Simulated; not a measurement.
Values for one crystal, relaxed and computed with PBE in a plane-wave PAW code; other levels are named.

```yaml
volume_per_atom: 14.83 Å³
band_gap: 3.07 eV (direct)
valence_band_maximum: at F
hole_effective_mass: 0.51, 1.9, 4.2 mₑ (principal values)
Formation energy from the elements (no fitted shifts): -2.45 eV/atom
Gap with spin–orbit coupling: 2.78 eV
conduction_band_minimum: at F (3 equivalent valleys)
```

Problem. Pick the material that matches.
A) TaNO, P2_1 (Pearson symbol mP12)
B) SrO, rock salt
C) ZrPbO3, R3c (Pb on 6a, Zr on 6a, O on 18b)
D) CaO, CsCl type

Solution. C, ZrPbO3, R3c (Pb on 6a, Zr on 6a, O on 18b)

The start of the workflow was typed in or built on a structure type; neither database checked (COD, Materials Project) lists it. COD files the formula under space group No. 38, 55. Whether it is the stable phase at ambient conditions was not checked. Symmetry was held in the PBE relaxation; whether a distortion lowers the energy is not shown. The run is not spin-polarised. The references are the lowest solids computed at this level, not always the standard phases (solids in place of the gases). Scalar-relativistic: spin–orbit coupling is off unless named, which matters more the heavier the elements.

Potentials: the earlier of the program's two PAW sets.
